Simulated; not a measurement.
YCl:
```cif
data_Cl2Y2
_chemical_formula_sum 'Y2 Cl2'
_space_group_name_H-M_alt 'P 1'
_space_group_IT_number 1
_cell_length_a 9.81465
_cell_length_b 9.81465
_cell_length_c 9.81465
_cell_angle_alpha 21.692
_cell_angle_beta 21.692
_cell_angle_gamma 21.692
loop_
_space_group_symop_operation_xyz
  'x, y, z'
loop_
_atom_site_label
_atom_site_type_symbol
_atom_site_fract_x
_atom_site_fract_y
_atom_site_fract_z
_atom_site_occupancy
Y1 Y 0.78507 0.78507 0.78507 1
Y2 Y 0.21493 0.21493 0.21493 1
Cl1 Cl 0.60777 0.60777 0.60777 1
Cl2 Cl 0.39223 0.39223 0.39223 1
```
The run is spin-polarised.

This is the PBEsol-relaxed structure.

All from plane-wave PAW PBEsol, unless another level is named. Predict the magnetic order.

ferromagnetic.

Space group R-3m. The first step of the workflow began from a Materials Project structure, measured or hypothetical; the Crystallography Open Database files this formula in space group No. 166, but the cells were not matched. Its standing as an ambient phase is unchecked. Symmetry was held in the PBEsol relaxation; whether a distortion lowers the energy is not shown. The final state is ferromagnetic, chosen from 5 collinear starts compared on coarse meshes (ties went to the first, and starts can fall back to one state), not a proven ground state. No Hubbard U is applied. A crystal of weakly bound layers computed without a dispersion correction: the cell and the soft elastic constants depend strongly on that.

Potentials: the later of the program's two PAW sets.
